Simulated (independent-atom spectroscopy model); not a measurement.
Peak areas are calculated for a homogeneous solid (computed cross sections, dipole angular factors, TPP-2M paths, tabulated binding energies of the elements, no chemical shifts). The TPP-2M gap parameter is set to 0, which shortens the paths if the solid is an insulator. Listed are full shells bound by more than 14 eV, with kinetic energy above 150 eV and area above 1 % of the strongest (a doublet is listed only if both partners pass the cuts on binding and kinetic energy, and then whole if its stronger partner passes 1 %); Auger lines and the 2s levels of N, O and F are left out, and shallow levels are bands in real solids. Conditions: photon energy 1486.7 eV, 54.7° between source and analyser; density 3.856 g/cm³.

Question: Every element of the compound shows at least one peak. Which elements are present, and in what ratio?

```
binding energy (eV)  relative intensity
               16.8                 1.6
               18.3                 1.3
               19.3                0.81
               22.7                 1.3
               77.5                21.2
               79.8                14.7
              102.5                12.9
              105.3                 8.9
              161.3                16.6
              172.4                 8.2
              196.0                 9.2
              205.8                 4.4
              232.3                 6.7
              274.7                 3.6
              294.6                 7.8
              297.3                 4.0
              378.6                 6.6
              685.4                58.8
              726.6               100.0
              740.5                68.2
              836.0                52.0
              853.0                35.3
             1003.0                35.8
             1071.0                15.0
             1128.0                15.3
             1209.0                 5.9
             1211.0                 8.0
```

In this model the signal per atom, relative to the largest, is 1.00 for the peak at 836.0, 0.150 for the peak at 294.6, 0.961 for the peak at 726.6, 0.188 for the peak at 685.4.

Answer: Cs₂KLaF₆. Assignments: 16.8 La 5p3/2, 18.3 K 3p, 19.3 La 5p1/2, 22.7 Cs 5s, 77.5 Cs 4d5/2, 79.8 Cs 4d3/2, 102.5 La 4d5/2, 105.3 La 4d3/2, 161.3 Cs 4p3/2, 172.4 Cs 4p1/2, 196.0 La 4p3/2, 205.8 La 4p1/2, 232.3 Cs 4s, 274.7 La 4s, 294.6 K 2p3/2, 297.3 K 2p1/2, 378.6 K 2s, 685.4 F 1s, 726.6 Cs 3d5/2, 740.5 Cs 3d3/2, 836.0 La 3d5/2, 853.0 La 3d3/2, 1003.0 Cs 3p3/2, 1071.0 Cs 3p1/2, 1128.0 La 3p3/2, 1209.0 La 3p1/2, 1211.0 Cs 3s. Intensity over signal per atom gives La 52.0/1.00 ≈ 52, K 7.8/0.150 ≈ 52, Cs 100.0/0.961 ≈ 100, F 58.8/0.188 ≈ 310, in the ratio 1 : 1 : 2 : 6.
